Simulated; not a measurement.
A short materials screen. In a very short channel light carriers are fast but leak by tunnelling from source to drain; heavy ones do the reverse.

The reference row is monolayer WS2 (P-6m2). Channel length 7 nm, a square barrier of 0.4 eV, transport along x; k_BT = 0.02585 eV.

Levels of theory: gap, electron mass along x, electron mass along y, hole mass along x: HSE06, full bands of the free sheet, 300 K. Band-transport values of all rows: cell and atoms relaxed with PBE.

Runs started from generated or typed cells of the structure named: monolayer PbI2 (P-3m1); monolayer WTe2 (P-6m2); monolayer WS2 (P-6m2); monolayer MoS2 (P-6m2); monolayer PtSe2 (P-3m1). Spin–orbit coupling is left out unless named; no shift is given for monolayer PbI2 (P-3m1), monolayer WTe2 (P-6m2), monolayer WS2 (P-6m2), monolayer MoS2 (P-6m2), monolayer PtSe2 (P-3m1).

```tsv
crystal	E_g (eV)	electron mass along x (mₑ)	electron mass along y (mₑ)	hole mass along x (mₑ)
monolayer PbI2 (P-3m1)	3.26	0.30	0.30	1.4
monolayer WTe2 (P-6m2)	1.47	0.31	0.31	0.44
monolayer WS2 (P-6m2), reference	2.28	0.29	0.29	0.45
monolayer MoS2 (P-6m2)	2.13	0.41	0.41	0.68
monolayer PtSe2 (P-3m1)	1.94	0.31	0.31	1.6
```

Model: v = √(2k_BT/πm) = 0.538×10⁷ cm/s/√m; attenuation = 0.8686 × 5.123 nm⁻¹ × √(mφ) × L; anisotropy = m_y/m_x. The masses are transport averages over all valleys, which the threefold axis of these sheets makes equal along x and y. A single valley, as in PtSe2, can still be anisotropic, so the tunnelling figure is a rough one there.

Question: From the table, find injection velocity and tunnelling attenuation for monolayer PtSe2 (P-3m1).

Answer: 
v = 0.538/√0.31 = 0.97 × 10⁷ cm/s; tunnelling attenuation: 0.8686 × 5.123 × √(0.31 × 0.4) × 7 = 11.0 decades.

Question: Rank all rows by injection velocity, highest first.

Answer: The same steps for every row:

| crystal | injection velocity (10⁷ cm/s) | tunnelling attenuation (decades) | mass anisotropy |
|---|---|---|---|
| monolayer PbI2 (P-3m1) | 0.98 | 10.8 | 1.00 |
| monolayer WTe2 (P-6m2) | 0.97 | 11.0 | 1.00 |
| monolayer WS2 (P-6m2), reference | 1.00 | 10.6 | 1.00 |
| monolayer MoS2 (P-6m2) | 0.84 | 12.6 | 1.00 |
| monolayer PtSe2 (P-3m1) | 0.97 | 11.0 | 1.00 |

Ranking by injection velocity, highest first: monolayer WS2 (P-6m2) (1.00 ± 0.060) ≈ monolayer PbI2 (P-3m1) (0.98 ± 0.059) ≈ monolayer WTe2 (P-6m2) (0.97 ± 0.058) ≈ monolayer PtSe2 (P-3m1) (0.97 ± 0.058), monolayer MoS2 (P-6m2) (0.84 ± 0.050). The ± follows from allowances picked for this note (electron mass along x 12 %), carried to first order and added in quadrature; ≈ joins neighbours closer than their two ± added in quadrature. On this figure 0 of 4 candidates do clearly better than the reference.

Gaps of free sheets are far larger in many-body theory, and substrates screen them again. Contacts, which limit most such devices, are not treated. Rows are free-standing perfect sheets; whether each has been made was not checked. The stable form of monolayer WTe2 is the distorted 1T′ sheet, not the P-6m2 one run here. Rows were sampled with a lean to familiar crystals, related or not, whatever their agreement with measurement; tables with many equal figures were not kept. Limits of the draw: gap over 0.4 eV, mass under 3 mₑ. As a rule kept out of such tables: 4f compounds, open-shell compounds run without a Hubbard term, cells found unstable in the tests at hand, cells close to a higher symmetry, and runs set to a pressure or over 12 % in volume from the crystal's fullest run.
